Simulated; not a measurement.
Ga$_{2}$Se$_{3}$:
```cif
data_Ga4Se6
_chemical_formula_sum 'Ga4 Se6'
_space_group_name_H-M_alt 'P 1'
_space_group_IT_number 1
_cell_length_a 6.70713
_cell_length_b 6.70713
_cell_length_c 6.63711
_cell_angle_alpha 80.782
_cell_angle_beta 99.218
_cell_angle_gamma 59.442
loop_
_space_group_symop_operation_xyz
  'x, y, z'
loop_
_atom_site_label
_atom_site_type_symbol
_atom_site_fract_x
_atom_site_fract_y
_atom_site_fract_z
_atom_site_occupancy
Ga1 Ga 0.27887 0.21834 0.50498 1
Ga2 Ga 0.78166 0.72113 0.00498 1
Ga3 Ga 0.58579 0.58569 0.50119 1
Ga4 Ga 0.41431 0.41421 0.00119 1
Se1 Se 0.74902 0.40675 0.88922 1
Se2 Se 0.59325 0.25098 0.38922 1
Se3 Se 0.21100 0.95378 0.35822 1
Se4 Se 0.04622 0.78900 0.85822 1
Se5 Se 0.90303 0.62268 0.39398 1
Se6 Se 0.37732 0.09697 0.89398 1
```

Relaxed with PBEsol.

Question: Which orbitals make up the states near the band edges in plane-wave PAW PBEsol?

Answer: Top 1 eV of the valence band: Se 4p 90 %, Ga 4p 5 %. Bottom 1 eV of the conduction band: Se 4p 39 %, Ga 4s 34 %, Ga 4p 14 %, Se 4s 7 %, outside the projected shells 6 %. Projections are on Löwdin-orthogonalised atomic valence shells; empty p or d shells of many metals are not among them.

Question: Tabulate the density of states.

Answer: States/eV per cell of 10 atoms, in 0.25 eV bins, energy from the valence-band maximum.

```tsv
E (eV)	total	Se 4p	Ga 4p	Ga 4s
-7.85	0.00	0.00	0.00	0.00
-7.60	0.00	0.00	0.00	0.00
-7.35	0.00	0.00	0.00	0.00
-7.10	0.04	0.02	0.00	0.02
-6.85	8.01	3.62	0.36	3.74
-6.60	7.57	3.45	0.39	3.26
-6.35	3.53	1.61	0.21	1.38
-6.10	3.53	1.62	0.21	1.30
-5.85	1.71	0.79	0.10	0.59
-5.60	2.63	1.23	0.15	0.85
-5.35	3.34	1.64	0.24	0.98
-5.10	1.60	0.84	0.14	0.41
-4.85	0.04	0.03	0.00	0.01
-4.60	0.00	0.00	0.00	0.00
-4.35	3.21	2.07	0.99	0.05
-4.10	6.94	4.60	1.98	0.13
-3.85	5.25	3.53	1.42	0.14
-3.60	6.61	4.56	1.63	0.20
-3.35	6.90	4.88	1.59	0.19
-3.10	8.68	6.35	1.89	0.18
-2.85	9.31	7.06	1.85	0.15
-2.60	8.15	6.42	1.39	0.10
-2.35	8.37	6.83	1.20	0.09
-2.10	7.98	6.46	1.06	0.12
-1.85	7.54	6.18	0.90	0.10
-1.60	6.67	5.55	0.73	0.07
-1.35	6.35	5.42	0.57	0.06
-1.10	3.31	2.89	0.25	0.03
-0.85	4.61	4.04	0.33	0.05
-0.60	6.60	5.94	0.34	0.07
-0.35	4.54	4.16	0.19	0.05
-0.10	1.01	0.94	0.03	0.01
0.15	0.00	0.00	0.00	0.00
0.40	0.00	0.00	0.00	0.00
0.65	0.00	0.00	0.00	0.00
0.90	0.00	0.00	0.00	0.00
1.15	0.01	0.00	0.00	0.00
1.40	0.07	0.03	0.00	0.03
1.65	0.99	0.36	0.14	0.35
1.90	3.77	1.48	0.51	1.29
2.15	6.45	2.51	1.05	2.07
2.40	8.56	3.30	1.65	2.53
2.65	8.16	3.20	1.63	2.30
2.90	5.37	2.05	1.24	1.36
3.15	3.21	1.05	1.07	0.55
3.40	2.94	0.75	1.37	0.22
3.65	4.17	0.98	2.11	0.22
3.90	5.21	1.17	2.75	0.23
4.15	5.47	1.28	2.88	0.22
4.40	5.73	1.35	3.03	0.21
4.65	6.41	1.40	3.54	0.19
4.90	5.38	1.10	3.01	0.13
5.15	7.25	1.34	4.17	0.12
5.40	8.10	1.58	4.57	0.13
5.65	6.63	1.35	3.41	0.13
5.90	6.62	1.33	3.26	0.13
```

Space group Cc. The first step of the workflow began from a Materials Project structure, measured or hypothetical; the Crystallography Open Database files this formula in space group No. 9, but the cells were not matched. Its standing as an ambient phase is unchecked. Symmetry was held in the PBEsol relaxation; its stability against distortions is not shown here. Spin–orbit coupling is left out wherever it is not named.

Potentials: the later of the program's two PAW sets.
